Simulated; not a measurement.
NiF₂ (rutile, P4_2/mnm) at seven volumes, plane-wave PAW PBE, shape and atoms relaxed at each. One row is withheld.

```
V (Å³/atom)  P (GPa)  gap on the k-mesh (eV)
-----------  -------  ----------------------
10.460         12.76                    1.44
10.805          7.74                    1.40
11.150          3.53                    1.37
11.495          0.00                    1.34
11.840             ?                       ?
12.185         -5.32                    1.27
12.529         -7.22                    1.24
```

Fit the shown pressures and predict the withheld one.

P = (3/2)B₀(x^(7/2) − x^(5/2))[1 + (3/4)(B′ − 4)(x − 1)] with x = (V₀/V)^(2/3). Least squares on the six rows gives V₀ = 11.497 Å³/atom, B₀ = 106 GPa, B′ = 5.22. At V = 11.840, x = 0.9806 and P = -2.89 GPa. The run itself gave -2.93 GPa.

Do the same for the gap.

A parabola in y = ln(V/V₀) gives E_g = 1.34 + (-1.1)y + (0)y² eV; at y = 0.0294 that is 1.30 eV. The run gave 1.31 eV.

The workflow started from an entry of the Crystallography Open Database (COD). Its standing as an ambient phase is unchecked. The PBE relaxation kept the symmetry of its start, as lowered by the spin order; whether a distortion lowers the energy is not shown. Magnetic state: antiferromagnetic, chosen from 5 collinear starts compared on coarse meshes (ties went to the first, and starts can fall back to one state), not a proven ground state. No Hubbard U is applied.

Potentials: the later of the program's two PAW sets.
